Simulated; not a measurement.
Q: Each is relaxed and computed with an electronic-structure code at the PBEsol level (PAW). Which is the only one with a gap?
A) LaC, rock salt
B) ReC, rock salt
C) BeS, rock salt
D) GaP, rock salt

A: C, BeS, rock salt. BeS: gap 0.94 eV (indirect); LaC: metal; ReC: metal; GaP: metal. Typed or built starts: BeS, rock salt; LaC, rock salt; ReC, rock salt; GaP, rock salt. Not the usual ambient phase: BeS, rock salt; GaP, rock salt (both are zinc blende at ambient pressure). Hypothetical: LaC, rock salt; ReC, rock salt. Unstable at this level: BeS, rock salt; LaC, rock salt; ReC, rock salt. All cells were relaxed under the symmetry of their starts (and spin orders); stability against distortions was not tested throughout. Rows with no word on spin ran without spin polarisation. Scalar-relativistic: spin–orbit coupling is off unless named, which matters more the heavier the elements.

Potentials: the earlier of the program's two PAW sets. The files were generated under PBE; for other functionals the program regenerates the frozen cores, and for LDA and PBEsol the local potential too.
